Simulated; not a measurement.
The relaxed structure here is a generated cell of TiSi: the first start was made by placing the elements on the sites of a structure type, and the end was not matched to a known phase here, so it may be hypothetical.

The end point of a relaxation of TiSi. These are r2SCAN (plane waves to 500 eV, PAW, scalar-relativistic) values and carry that method's errors.

```cif
data_Si4Ti4
_chemical_formula_sum 'Ti4 Si4'
_space_group_name_H-M_alt 'P 1'
_space_group_IT_number 1
_cell_length_a 4.95942
_cell_length_b 4.95942
_cell_length_c 4.95942
_cell_angle_alpha 90.000
_cell_angle_beta 90.000
_cell_angle_gamma 90.000
loop_
_space_group_symop_operation_xyz
  'x, y, z'
loop_
_atom_site_label
_atom_site_type_symbol
_atom_site_fract_x
_atom_site_fract_y
_atom_site_fract_z
_atom_site_occupancy
Ti1 Ti 0.14309 0.14309 0.14309 1
Ti2 Ti 0.64309 0.35691 0.85691 1
Ti3 Ti 0.85691 0.64309 0.35691 1
Ti4 Ti 0.35691 0.85691 0.64309 1
Si1 Si 0.84322 0.84322 0.84322 1
Si2 Si 0.34322 0.65678 0.15678 1
Si3 Si 0.15678 0.34322 0.65678 1
Si4 Si 0.65678 0.15678 0.34322 1
```

Determine the symmetry and give the standard cell with its independent sites.

Space group P2₁3 (No. 198); a = 4.9594 Å, b = 4.9594 Å, c = 4.9594 Å, α = 90.00°, β = 90.00°, γ = 90.00°

```json
[
 {"atom": "Ti", "site": "4a", "symmetry": ".3.", "x": "0.1431", "y": "0.1431", "z": "0.1431"},
 {"atom": "Si", "site": "4a", "symmetry": ".3.", "x": "0.8432", "y": "0.8432", "z": "0.8432"}
]
```

This is the AFLOW prototype AB_cP8_198_a_a (B20, as in FeSi).

Give the shortest distances between elements (the closest pairs, up to four, under 3.6 Å).

Si–Ti 2.58 Å; Ti–Ti 3.05 Å; Si–Si 3.07 Å.

The volume per atom comes out as 15.25 Å³, the density comes out as 4.14 g/cm³ and the band gap is no gap (metallic). The density of states at the Fermi level is about 0.89 states/eV/atom (0.05 eV Fermi–Dirac broadening, 10×10×10 k-mesh).

The run was made without spin polarisation, so magnetic order was not tested.

The run could not lower the symmetry of its start; a shaken copy of this end point relaxes with r2SCAN to R3 (No. 146), 0.11 eV/atom lower.
